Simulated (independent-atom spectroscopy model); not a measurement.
## X-ray reflectivity of CuO / GaN

Simulated: specular X-ray reflectivity by Parratt recursion with Névot-Croce roughness and Henke factors; no beam divergence or background; θ is the grazing angle of incidence, not 2θ. Photon energy 6930.3 eV; layers from the top.

| layer | density (g/cm³) | thickness (nm) | roughness of its top (nm) |
| --- | --- | --- | --- |
| CuO | 6.21 | 15 | 0.84 |
| GaN | 6.15 | substrate | 0.84 |

```csv
θ (°),log₁₀ R
0.1,-0.01
0.15,-0.01
0.2,-0.01
0.25,-0.02
0.3,-0.02
0.35,-0.04
0.4,-0.27
0.45,-0.90
0.5,-1.31
0.55,-1.59
0.6,-1.79
0.65,-1.99
0.7,-2.20
0.75,-2.40
0.8,-2.57
0.85,-2.71
0.9,-2.84
0.95,-2.99
1,-3.15
1.05,-3.31
1.1,-3.45
1.15,-3.57
1.2,-3.68
1.25,-3.80
1.3,-3.95
1.35,-4.10
1.4,-4.24
1.45,-4.36
1.5,-4.47
1.55,-4.59
1.6,-4.71
1.65,-4.86
1.7,-5.01
1.75,-5.15
1.8,-5.27
1.85,-5.38
1.9,-5.50
1.95,-5.64
2,-5.80
2.05,-5.95
2.1,-6.09
2.15,-6.21
2.2,-6.33
2.25,-6.47
2.3,-6.62
2.35,-6.79
2.4,-6.95
2.45,-7.09
2.5,-7.22
2.55,-7.36
```

The reflectivity stays below one half from 0.45° on. Away from its ends the grid shows no minima deeper than 0.02 in log₁₀ R, and log₁₀ R is -7.4 at 2.55°.
